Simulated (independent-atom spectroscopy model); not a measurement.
# X-ray reflectivity of Ta / ZrO₂ / InP

Simulated: specular X-ray reflectivity by Parratt recursion with Névot-Croce roughness and Henke factors; no beam divergence or background; θ is the grazing angle of incidence, not 2θ. Photon energy 10000 eV; layers from the top.

```
layer  density (g/cm³)  thickness (nm)  roughness of its top (nm)
   Ta            15.06            2.33                       0.24
 ZrO₂             5.05            10.6                       0.35
  InP             4.81       substrate                       0.66
```

(θ (°), log₁₀ R): (0.100, -0.04), (0.150, -0.07), (0.200, -0.11), (0.250, -0.30), (0.300, -0.72), (0.350, -0.97), (0.400, -1.10), (0.450, -1.23), (0.500, -1.38), (0.550, -1.52), (0.600, -1.64), (0.650, -1.74), (0.700, -1.85), (0.750, -1.97), (0.800, -2.09), (0.850, -2.22), (0.900, -2.33), (0.950, -2.44), (1.000, -2.57), (1.050, -2.71), (1.100, -2.86), (1.150, -3.00), (1.200, -3.14), (1.250, -3.29), (1.300, -3.46), (1.350, -3.65), (1.400, -3.84), (1.450, -4.01), (1.500, -4.16), (1.550, -4.29), (1.600, -4.39), (1.650, -4.42), (1.700, -4.40), (1.750, -4.37), (1.800, -4.34), (1.850, -4.32), (1.900, -4.30), (1.950, -4.29), (2.000, -4.29), (2.050, -4.31), (2.100, -4.33), (2.150, -4.36), (2.200, -4.40), (2.250, -4.44), (2.300, -4.49), (2.350, -4.55), (2.400, -4.62), (2.450, -4.69), (2.500, -4.77), (2.550, -4.85)

The reflectivity stays below one half from 0.25° on. Away from its ends the grid shows 1 minimum deeper than 0.02 in log₁₀ R, and log₁₀ R is -4.8 at 2.55°.
